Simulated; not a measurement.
## TiSnSe: computed property card

TiSnSe:
```cif
data_Se2Sn2Ti2
_chemical_formula_sum 'Ti2 Sn2 Se2'
_space_group_name_H-M_alt 'P4/nmm :1'
_space_group_IT_number 129
_space_group_name_Hall 'P 4ab 2ab -1ab'
_cell_length_a 3.92328
_cell_length_b 3.92328
_cell_length_c 8.03138
_cell_angle_alpha 90.000
_cell_angle_beta 90.000
_cell_angle_gamma 90.000
loop_
_space_group_symop_operation_xyz
  'x, y, z'
  '-y+1/2, x+1/2, z'
  '-x, -y, z'
  'y+1/2, -x+1/2, z'
  'x+1/2, -y+1/2, -z'
  '-y, -x, -z'
  '-x+1/2, y+1/2, -z'
  'y, x, -z'
  '-x+1/2, -y+1/2, -z'
  'y, -x, -z'
  'x+1/2, y+1/2, -z'
  '-y, x, -z'
  '-x, y, z'
  'y+1/2, x+1/2, z'
  'x, -y, z'
  '-y+1/2, -x+1/2, z'
loop_
_atom_site_label
_atom_site_type_symbol
_atom_site_symmetry_multiplicity
_atom_site_Wyckoff_symbol
_atom_site_fract_x
_atom_site_fract_y
_atom_site_fract_z
_atom_site_occupancy
Ti1 Ti 2 c 0.50000 0.00000 0.28272 1
Sn1 Sn 2 a 0.00000 0.00000 0.00000 1
Se1 Se 2 c 0.00000 0.50000 0.38224 1
```

Space group P4/nmm (No. 129); conventional cell a = 3.9233 Å, b = 3.9233 Å, c = 8.0314 Å, α = 90.00°, β = 90.00°, γ = 90.00°.

Method: plane-wave PAW PBE. Structure relaxed to zero pressure with the same functional. Other levels are named where they apply.

Cell and energy:

| Property | Value |
|---|---|
| Volume per atom | 20.60 Å³ |
| Density | 6.60 g/cm³ |
| Formation energy from the elements (no fitted shifts) | -491 meV/atom |

Electronic structure:

| Property | Result |
|---|---|
| Electronic character | metallic (no gap) |
| Density of states at the Fermi level | 0.33 states/eV per atom (mean over ±0.08 eV) |

Magnetism:

| Quantity | Result |
|---|---|
| Magnetic order | non-magnetic (starting moments vanished) |

Mechanics:

| Item | Result |
|---|---|
| Bulk modulus (Birch–Murnaghan fit) | 87.1 GPa |
| Pressure derivative B′ | 4.6 |

The start of the workflow was typed in or built on a structure type; neither database checked (COD, Materials Project) lists it. Whether it is the stable phase at ambient conditions was not checked. The PBE relaxation kept the symmetry of its start; its stability against distortions is not shown here. The workflow began spin-polarised and lost its moments. The references are the lowest solids computed at this level, not always the standard phases. Scalar-relativistic: spin–orbit coupling is off unless named, which matters more the heavier the elements.

Potentials: the earlier of the program's two PAW sets.
